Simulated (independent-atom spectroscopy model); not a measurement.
**Angle-resolved photoemission from 3.9 nm Al₂O₃ on GaAs**

Calculated: angle-resolved photoelectron peak ratio of a uniform film on a substrate, with effective attenuation lengths from TPP-2M inelastic mean free paths (nominal band gaps) corrected for elastic scattering by the single-scattering albedo, Dirac-Hartree-Slater cross sections, magic-angle geometry in the dipole approximation. Angles are from the surface normal. Film Al₂O₃ (3.53 g/cm³) on GaAs (5.32 g/cm³), photon energy 1486.7 eV, peaks O 1s (film) and Ga 2p3/2 (substrate).

Attenuation lengths: 2.15 nm for the film peak in the film, 0.973 nm for the substrate peak in the film and 0.826 nm in the substrate.

The ratio is R = R∞·[1 − exp(−d/(L_f cos θ))]/exp(−d/(L_s cos θ)), with L_f and L_s the first two lengths and R∞ = 1.004 the ratio of the bulk signals, which holds the third.

```tsv
emission angle (°)	film/substrate ratio
0	46.2
10	49.4
20	61.0
30	90.0
40	170
45	268
```
